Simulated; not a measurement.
A starting guess for BP:

```xyz
4
Lattice="3.2100 0.0000 0.0000 -1.6050 2.7799 0.0000 0.0000 0.0000 7.0000" Properties=species:S:1:pos:R:3 pbc="T T T"
B      0.0000     1.8533     1.7500
P      1.6050     0.9266     1.7500
P      0.0000     1.8533     5.2500
B      1.6050     0.9266     5.2500
```

Problem. What pressure does r²SCAN+D4 in a plane-wave PAW code find here?

Solution. 0.0 GPa. This is the mean of the three normal stresses, not a sign of equilibrium: the layers are stretched in plane and pressed together along c, and the two nearly cancel.

Problem. Cell and atoms are relaxed under the start's symmetry. What changes?

Solution. The volume grows by 13.1 % and the energy changes by -24 meV/atom; space group P6_3/mmc. Structure at the end of this first relaxation, on a coarse k-mesh:
```xyz
4
Lattice="3.1981 0.0000 0.0000 -1.5990 2.7696 0.0000 0.0000 0.0000 7.9742" Properties=species:S:1:pos:R:3 pbc="T T T"
B      0.0000     1.8464     1.9935
P      1.5990     0.9232     1.9935
P      0.0000     1.8464     5.9806
B      1.5990     0.9232     5.9806
```

The start of the workflow was typed in or built on a structure type; neither database checked (COD, Materials Project) lists it. It is not the phase usual at ambient conditions (space group No. 216). The cell was relaxed with r²SCAN+D4 under the symmetry of its start; its stability against distortions is not shown here.

Potentials: the later of the program's two PAW sets.
